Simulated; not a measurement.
## AcAl₂ (MoSi2-type structure)

Level of theory: DFT, PBE, scalar-relativistic, no spin polarisation; plane waves to 600 eV with PAW datasets, Γ-centred 14×14×14 mesh, 0.05 eV Gaussian smearing. The datasets are the program's generated set soft_2.

```
CELL_PARAMETERS angstrom
-1.80728 1.80728 5.94187
1.80728 -1.80728 5.94187
1.80728 1.80728 -5.94187
ATOMIC_POSITIONS crystal
Ac 0.00000 0.00000 0.00000
Al 0.30064 0.30064 0.00000
Al 0.69936 0.69936 0.00000
```

The cell came from substitution into a structure type; no database entry of this phase was matched, which doesn't show that none exists.

The cell is relaxed to zero pressure at this level.

The cell has space group I4/mmm (read at 0.01 Å). In it the stress is 0.01, 0.01, -0.01, 0.00, 0.00, 0.00 GPa and the largest force component 0.001 eV/Å. Each change below starts from this cell, without further relaxation. Stress is in GPa, positive in compression, in the order xx, yy, zz, yz, xz, xy; energies are counted from the cell above and are free energies with the smearing's entropy, which match forces and stress in a metal.

What happens when atom 2 (Al) is moved by 0.20 Å along x?

The energy changes by 58.7 meV per cell, and the force on it along the shift is -0.587 eV/Å (−F/u = 2.93 eV/Å²). Stress: 0.15, 0.69, 0.35, 0.00, 0.17, 0.00.
```
atom  Fx (eV/Å)     Fy      Fz
 Ac1      0.176  0.000   0.045
 Al2     -0.587  0.000   0.047
 Al3      0.411  0.000  -0.092
```
In a harmonic crystal the energy would rise by −½F·u = ½ × 2.93 × 0.20² eV = 58.7 meV, which matches.

No spin–orbit coupling, a notable omission for heavy elements.

Time and hardware: of two timed runs behind this (PBE single point; inputs of 3 atoms), the shorter took 2.8 min of wall time and the longer 3.9 min, on 2 threads (processor not recorded). Launch command: `dft run input.yaml --threads 2 --pin off --max-ram 2662MiB --backend cpu --events-out ev --progress --plain --runs-dir out`. The program was a development build.
